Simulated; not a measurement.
**How far is this HfSnO₄ from the hull?**

Level of theory: DFT PBE, scalar-relativistic, plane waves, PAW. Settings: cutoff 420 eV, Γ-centred meshes spaced at most about 0.3 Å⁻¹ (2π included), Gaussian smearing. No spin polarisation.

The zero of energy is the elements' standard structures at the same level (O₂ as a molecule); no fitted shifts are applied. The references include grey tin.

These are static total energies at zero pressure. These runs have no spin–orbit coupling, which can matter for Hf.

The competitors are the elements and 11 reference phases of this chemical system (from databases or known types, among them Hf3Sn, Hf5Sn3, Hf5Sn4, HfO2, HfSn, HfSn2, Sn2O, Sn3O), relaxed at the same level; other known phases may be missing.

The candidate was reached from: Hf and Sn ordered on fluorite sites.

```cif
data_structure
_symmetry_space_group_name_H-M 'P 1'
_symmetry_Int_Tables_number 1
_cell_length_a 3.5999
_cell_length_b 3.5999
_cell_length_c 5.4270
_cell_angle_alpha 90.000
_cell_angle_beta 90.000
_cell_angle_gamma 90.000
_cell_volume 70.33
loop_
_atom_site_label
_atom_site_type_symbol
_atom_site_fract_x
_atom_site_fract_y
_atom_site_fract_z
_atom_site_occupancy
Hf1 Hf 0.50000 0.50000 0.50000 1
Sn1 Sn 0.00000 0.00000 0.00000 1
O1 O 0.00000 0.50000 0.67820 1
O2 O 0.50000 0.00000 0.81573 1
O3 O 0.50000 0.00000 0.32180 1
O4 O 0.00000 0.50000 0.18427 1
```

The lowest competing mixture at this composition:

```tsv
phase	space group	source	share of atoms	ΔE_f (eV/atom)
HfO2	P2_1/c (No. 14)	Materials Project	0.5000	-3.461
SnO2	P4_2/mnm (No. 136)	Materials Project	0.5000	-1.612
```

Question: What are the hull's energy here, the candidate's formation energy and its margin?

Answer: The hull lies at -2.537 eV/atom, the weighted sum of the last column. The candidate has -2.432 eV/atom, which is 105 meV/atom above it (104 meV/atom from unrounded values). The candidate matches no cell in the subsets of the Crystallography Open Database and the Materials Project at hand. Checks: imaginary modes on a 2×2×1 q mesh (to 160i cm⁻¹). So it is a saddle point, neither stable nor metastable. Shaken at random and relaxed again it fell by 11 meV/atom, so it probably isn't a firm minimum.
